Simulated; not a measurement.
Input file for the program:

Input:
```yaml
crystal:
  lattice:
    - [0.0, 4.9072679343, 5.9354100133]
    - [3.0067564509, 0.0, 5.9354100133]
    - [3.0067564509, 4.9072679343, 0.0]
  atoms:
    - { symbol: Cd, position: [0.5656848383, 0.9343151617, 0.5656848383] }
    - { symbol: Cd, position: [0.9343151617, 0.5656848383, 0.9343151617] }
    - { symbol: Cd, position: [0.6843151617, 0.3156848383, 0.6843151617] }
    - { symbol: Cd, position: [0.3156848383, 0.6843151617, 0.3156848383] }
    - { symbol: Si, position: [0.25, 0.25, 0.25] }
    - { symbol: Si, position: [0.0, 0.0, 0.0] }
    - { symbol: O, position: [0.2723375038, 0.3752408455, 0.4358894996] }
    - { symbol: O, position: [0.3752408455, 0.2723375038, 0.9165321511] }
    - { symbol: O, position: [0.9165321511, 0.4358894996, 0.3752408455] }
    - { symbol: O, position: [0.4358894996, 0.9165321511, 0.2723375038] }
    - { symbol: O, position: [0.9776624962, 0.8747591545, 0.8141105004] }
    - { symbol: O, position: [0.8747591545, 0.9776624962, 0.3334678489] }
    - { symbol: O, position: [0.3334678489, 0.8141105004, 0.8747591545] }
    - { symbol: O, position: [0.8141105004, 0.3334678489, 0.9776624962] }
kpoints:
  mp_grid: { grid: [6, 6, 6] }
  band_path:
    path:
      - [[0.0, 0.0, 0.0], [0.5, 0.0, 0.5], [1.0, 0.5, 0.5], [0.5, 0.5, 0.0], [0.0, 0.0, 0.0], [0.0, 0.4080105764, 0.4080105764]]  # Γ-Y-T-Z-Γ-Σ_0
      - [[1.0, 0.5919894236, 0.5919894236], [1.0, 0.5, 0.5]]  # U_0-T
      - [[0.5, 0.0, 0.5], [0.5, 0.2203007685, 0.7203007685]]  # Y-C_0
      - [[0.5, 0.7796992315, 0.2796992315], [0.5, 0.5, 0.0]]  # A_0-Z
      - [[0.0, 0.0, 0.0], [0.5, 0.5, 0.5]]  # Γ-L
      - [VBM, CBM]
    npoints: 7
hamiltonian:
  xc: r2scan
  pseudopotentials: { kind: paw }
scf:
  n_extra_bands: 28
  convergence: { dr2_threshold: 0.0000000001 }
  occupations: { method: fixed }
checkpoint: { write: static.run }
output:
  forces: true
  stress: true
  eigenvalues: true
  cutoff_correction: 700 eV
  dos:
    e_range: [-15.0, 12.0]
    de: 0.05
    nscf_kmesh: { grid: [9, 9, 9] }
    projected: { site_lists: { cell: [Cd, O, Si] } }
```

Output (shortened):

```
Pseudopotential: Cd, paw, valence charge 20
Pseudopotential: Si, paw, valence charge 4
Pseudopotential: O, paw, valence charge 6
Functional definition: r2SCAN
Crystal: 14 atoms, lattice volume = 175.153 Å³
Basis set: ecut = 500 eV, 4443 PW (Γ), exchange–correlation on 240×200×180 points (64 copies of the dense FFT grid, shifted against one another)
Bands: 96, of which v1, the nominal top of the filled ones, is band 68 counted from 1 (67 counted from 0)
Symmetry: 8 space group operations
Space group: Fddd (ITA 70), of the structure as read, at distance tolerance 5.6e-5 Å
k-points: 46 of 216
SCF iter   1: F=—  HF=-38907.462876 eV  |F-HF|=—  |Δ(HF+E_count)|=         —  Δρ=9.36e-3  dr2=1.28e-1  dr2_τ=7.65e-1  ethr=1.77e-3  ⟨swp⟩=5.0  Hψ=15549  notcnv=0  defer=1195
preconditioner: auto → Resta (q_TF=auto, 2.616 Å⁻¹)
SCF iter   2: F=—  HF=-38907.740048 eV  |F-HF|=—  |Δ(HF+E_count)|=   2.77e-1  Δρ=5.54e-3  dr2=3.01e-2  dr2_τ=4.53e-3  ethr=9.41e-5  ⟨swp⟩=2.4  Hψ=7615  notcnv=0  defer=1194
SCF iter   3: F=—  HF=-38907.739909 eV  |F-HF|=—  |Δ(HF+E_count)|=   1.39e-4  Δρ=1.05e-3  dr2=1.30e-3  dr2_τ=2.69e-4  ethr=2.21e-5  ⟨swp⟩=2.0  Hψ=4751  notcnv=0  defer=1196
SCF iter   4: F=—  HF=-38907.740025 eV  |F-HF|=—  |Δ(HF+E_count)|=   1.16e-4  Δρ=2.10e-4  dr2=4.61e-5  dr2_τ=7.53e-6  ethr=9.52e-7  ⟨swp⟩=2.0  Hψ=5769  notcnv=0  defer=1196
SCF iter   5: F=—  HF=-38907.740045 eV  |F-HF|=—  |Δ(HF+E_count)|=   2.02e-5  Δρ=7.59e-5  dr2=8.86e-6  dr2_τ=8.25e-7  ethr=3.39e-8  ⟨swp⟩=2.0  Hψ=5769  notcnv=0  defer=1039
SCF iter   6: F=—  HF=-38907.740120 eV  |F-HF|=—  |Δ(HF+E_count)|=   7.53e-5  Δρ=1.49e-5  dr2=2.90e-7  dr2_τ=3.23e-8  ethr=6.52e-9  ⟨swp⟩=2.0  Hψ=5592  notcnv=0  defer=1039
SCF iter   7: F=—  HF=-38907.740121 eV  |F-HF|=—  |Δ(HF+E_count)|=   1.45e-7  Δρ=3.75e-6  dr2=2.41e-8  dr2_τ=1.78e-9  ethr=2.13e-10  ⟨swp⟩=2.0  Hψ=5536  notcnv=0  defer=1039
SCF iter   8: F=—  HF=-38907.740121 eV  |F-HF|=—  |Δ(HF+E_count)|=   7.22e-9  Δρ=1.12e-6  dr2=1.82e-9  dr2_τ=1.91e-10  ethr=1.78e-11  ⟨swp⟩=2.0  Hψ=5769  notcnv=0  defer=1039
SCF iter   9: F=-38907.740121 eV  HF=-38907.740121 eV  |F-HF|=2.91e-11  |Δ(HF+E_count)|=  1.89e-10  Δρ=1.52e-7  dr2=2.78e-11  dr2_τ=3.63e-12  ethr=1.00e-12  ⟨swp⟩=11.6  Hψ=26594  notcnv=0
SCF 1 converged in 9 iterations: F = -38907.740121 eV  dr2 = 2.78e-11
NSCF: frozen V_eff on 46 k-points
NSCF: frozen V_eff on 46 k-points
NSCF: frozen V_eff on 46 k-points
NSCF: frozen V_eff on 46 k-points
NSCF: frozen V_eff on 36 k-points
NSCF: frozen V_eff on 11 k-points
NSCF: frozen V_eff on 11 k-points
NSCF: frozen V_eff on 11 k-points
NSCF: frozen V_eff on 4 k-points
NSCF: frozen V_eff on 76 k-points
NSCF: frozen V_eff on 125 k-points
SCF converged after 9 iterations
Free energy (F): -38907.740121 eV
Harris-Foulkes:  -38907.740121 eV  (|F-HF|=2.91e-11)
Internal energy: -38907.740121 eV  (E = F + TS)
E sigma→0 (E₀):  -38907.740121 eV
Estimated correction to a cutoff of 700 eV: -0.042376 eV
Fermi energy:    8.564946 eV
--- Per-component energies (eV) ---
  E_band       = -1840.529246
  E_kinetic    = 3538.045092
  E_local      = -15897.224056  (includes V_loc(G=0)·N_el)
  E_nonlocal   = 575.701180
  E_hartree    = 7157.033353
  E_xc         = -1367.526714
  E_vxc        = -1933.911827  (∫ρ·V_xc dr)
  E_paw        = -18756.168260  (= ΣΔE_a)
  E_vpaw       = -2565.007965  (= ΣTr[D̂ρ^β])
  E_aug_tail   = 0.008415  (compensation charges beyond the density's cutoff)
  E_vtau       = 127.792889  (kinetic-family band-sum trace: ∫τ·v_τ [+ j·A + Jᵃ·Aᵃ] dr)
  E_ewald      = -14154.941655
  E_core_change = -2.667476  (= ΣΔE_core)
  E_smearing   =  0.000000  (= −TS)
  E_closure    = 0.000000  (closes the sum)
  Σ components = -38907.740121   (vs F -38907.740121, Δ=0.00e0)
  [band-id]    e_kinetic+e_local+e_nonlocal+2·e_hartree+e_vxc+e_vpaw+e_augmentation_tail+e_vtau = -1840.529565   (vs E_band -1840.529246, Δ=-3.20e-4)
--- Forces (eV/Å), atoms counted from 1 ---
  atom   1  Cd     0.00000000    -0.00007267     0.00000000
  atom   2  Cd     0.00000000     0.00007267     0.00000000
  atom   3  Cd     0.00000000     0.00007267     0.00000000
  atom   4  Cd     0.00000000    -0.00007267     0.00000000
  atom   5  Si     0.00000000     0.00000000     0.00000000
  atom   6  Si     0.00000000     0.00000000     0.00000000
  atom   7  O      0.00022910     0.00003105     0.00002818
  atom   8  O     -0.00022910    -0.00003105     0.00002818
  atom   9  O      0.00022910    -0.00003105    -0.00002818
  atom  10  O     -0.00022910     0.00003105    -0.00002818
  atom  11  O     -0.00022910    -0.00003105    -0.00002818
  atom  12  O      0.00022910     0.00003105    -0.00002818
  atom  13  O     -0.00022910     0.00003105     0.00002818
  atom  14  O      0.00022910    -0.00003105     0.00002818
  max |Σ_I F_I| component: 3.47e-18 eV/Å
--- Stress (GPa, compression-positive) ---
        0.000066       0.000000       0.000000
        0.000000       0.002195       0.000000
        0.000000       0.000000      -0.000836
  P = ⅓ Tr σ = 0.0005 GPa (0.005 kbar)
--- Band table (eV; the first three rows and the last of 46) ---
  k-point 0: bands = ["-94.1517", "-94.1515", "-94.1512", "-94.1511", "-54.4091", "-54.4091", "-54.4073", "-54.4069", "-54.3651", "-54.3649", "-54.3569", "-54.3568", "-54.2634", "-54.2620", "-54.2600", "-54.2592", "-11.0901", "-10.6581", "-9.6343", "-9.5809", …
  k-point 1: bands = ["-94.1516", "-94.1515", "-94.1512", "-94.1511", "-54.4090", "-54.4090", "-54.4074", "-54.4070", "-54.3645", "-54.3643", "-54.3574", "-54.3573", "-54.2633", "-54.2620", "-54.2600", "-54.2594", "-11.0434", "-10.6703", "-9.6251", "-9.6129", …
  k-point 2: bands = ["-94.1516", "-94.1515", "-94.1513", "-94.1512", "-54.4088", "-54.4088", "-54.4076", "-54.4073", "-54.3629", "-54.3628", "-54.3588", "-54.3588", "-54.2629", "-54.2618", "-54.2604", "-54.2596", "-10.9314", "-10.7029", "-9.6950", "-9.5998", …
  k-point 45: bands = ["-94.1516", "-94.1516", "-94.1512", "-94.1512", "-54.4091", "-54.4091", "-54.4071", "-54.4071", "-54.3650", "-54.3650", "-54.3568", "-54.3568", "-54.2617", "-54.2617", "-54.2606", "-54.2606", "-10.8469", "-10.8469", "-9.5488", …
```

Cost: roughly 7 core-minutes on shared cores.

The first step of the workflow began from a Materials Project structure, measured or hypothetical; the Crystallography Open Database copy checked does not list it. Whether it is the stable phase at ambient conditions was not checked. The cell was relaxed with r²SCAN under the symmetry of its start; its stability against distortions is not shown here. Scalar-relativistic: spin–orbit coupling is off unless named, which matters more the heavier the elements.

Potentials: the later of the program's two PAW sets.

The program is a plane-wave DFT code.
